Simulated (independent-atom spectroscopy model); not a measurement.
# Neutron scattering length density of CaHg₃

Material: CaHg₃, density 10.761 g/cm³ (from a DFT-relaxed cell). Calculated from tabulated bound coherent scattering lengths (real part) and cross sections, with absorption scaled as 1/v; nuclear scattering only.

Wavelength 6 Å.

| Quantity | Value |
| --- | --- |
| Scattering length density | 4.29 × 10⁻⁶ Å⁻² |
| Absorption coefficient | 37.6 cm⁻¹ |
| Incoherent coefficient | 0.200 cm⁻¹ |
| N × coherent cross section (no crystal structure) | 0.641 cm⁻¹ |
| 1/e length, absorption and incoherent | 0.264 mm |
| X-ray scattering length density at Cu Kα (rₑNΣf₁, Henke) | 70.8 × 10⁻⁶ Å⁻² |
